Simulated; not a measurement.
Al$_{3}$GaN$_{4}$ (P3m1), relaxed and computed with several functionals (plane waves, PAW).

```
functional  a (Å)   c (Å)  V (Å³/atom)  gap (eV)  ΔH_f (eV/atom)  B₀ by P(V) fit (GPa)  electron conductivity mass (mₑ)
----------  -----  ------  -----------  --------  --------------  --------------------  -------------------------------
PBEsol      3.130  10.082        10.69      3.28           -1.24                   198                             0.27
r²SCAN      3.125  10.073        10.65      3.90           -1.37                   207                             0.28
PBE             ?       ?            ?         ?               ?                     ?                                ?
```

Question: Some entries are withheld; supply them.

Answer: 
- PBE, a (Å): 3.151
- PBE, c (Å): 10.162
- PBE, V (Å³/atom): 10.92
- PBE, gap (eV): 3.17
- PBE, ΔH_f (eV/atom): -1.12
- PBE, B₀ by P(V) fit (GPa): 188
- PBE, electron conductivity mass (mₑ): 0.26

Typed or built starts, not in the databases checked: Al3GaN4, P3m1 (Pearson symbol hP8). All cells were relaxed under the symmetry of their starts (and spin orders); stability against distortions was not tested throughout. Scalar-relativistic: spin–orbit coupling is off unless named, which matters more the heavier the elements.

Potentials: the earlier of the program's two PAW sets. The files were generated under PBE; for other functionals the program regenerates the frozen cores, and for LDA and PBEsol the local potential too.

The program is a plane-wave DFT code.

Formation energies count from the lowest solids of the elements computed at the same level, not from gases.
